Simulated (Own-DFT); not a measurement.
# What random displacements cost in twinned zincblende GaAs, 48 atoms (As24Ga24)

These are calculations, not measurements. They come from Own-DFT, an in-house plane-wave density functional program, since retired, whose code no person has reviewed. Each row is one single-point run on a periodic cell that was not relaxed, without spin or spin-orbit coupling.

Settings of every run: PBE; PseudoDojo norm-conserving scalar-relativistic files; cutoff 42 hartree; 4 x 4 x 2 k mesh centred on Gamma; Fermi-Dirac smearing of 0.1 eV.

Known limits: forces on such cells moved up to 12 meV/angstrom on a denser k mesh; stress not checked against mesh or cutoff.

Cell vectors in Å: (5.653, -5.653, 0.000); (0.000, 5.653, -5.653); (11.307, 11.307, 11.307). In each run every atom was moved at random and independently from its ideal site; u is the rms move along one axis. E is the free energy for each atom above the fitted value at u = 0, and F the rms of the force components.

```
run   u (Å)  E (meV/atom)  F (eV/Å)  largest force (eV/Å)  P (GPa)
  1  0.0278          12.0     0.350                  1.05     3.56
  2  0.0282          12.9     0.363                  1.25     3.56
  3  0.0300          14.8     0.405                  1.29     3.59
  4  0.0552          47.9     0.745                  2.76     4.03
  5  0.0583             ?         ?                     ?        ?
  6  0.0953         153.3     1.528                  8.17     5.52
  7  0.1000         174.5     1.591                  6.37     5.73
  8  0.1069         162.1     1.379                  4.23     5.52
```

## Worked fit

For small independent moves the energy grows as E = (3/2) K u², with K the mean stiffness felt by one atom. The runs with u up to 0.11 Å give K = 10.7 ± 0.4 eV/Å², with residuals divided by u² + 0.0006 Å², since the noise grows with the moves. The scatter is 3.3 meV/atom at u = 0.05 Å. The forces follow F = G u with G = 14.0 eV/Å²; no force at u = 0 is resolved. G exceeds K because the moves of its neighbours add to the force on an atom, and stiffness differs between atoms. The pressure follows P = 3.41 + 212 u² GPa: at fixed volume, shortened bonds push harder than stretched ones pull.

## Withheld run

Question: what energy and rms force should run 5 give?

The fit gives 55 ± 5 meV/atom and about 0.82 eV/Å. The calculation gave 54.3 meV/atom and 0.782 eV/Å.
